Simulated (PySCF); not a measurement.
BaF (SMILES [F][Ba], multiplicity 2): values from several kinds of calculation

**Molecular properties.** Dipole moment: 3.19 D (PBE/def2-TZVPD, PySCF) [1]. Dipole moment: 3.16 D (r2SCAN/def2-TZVPD, PySCF) [1]. Dipole moment: 2.77 D (ωB97X/def2-TZVPD, PySCF) [1]. Mean static polarisability: 262 bohr³ (PBE/def2-TZVPD, PySCF) [1]. Mean static polarisability: 262 bohr³ (r2SCAN/def2-TZVPD, PySCF) [1]. Mean static polarisability: 326 bohr³ (ωB97X/def2-TZVPD, PySCF) [1].

[1] gas phase, geometry B3LYP-D3(BJ)/def2-TZVPD.

Levels differ between rows, so values are not all on one footing.
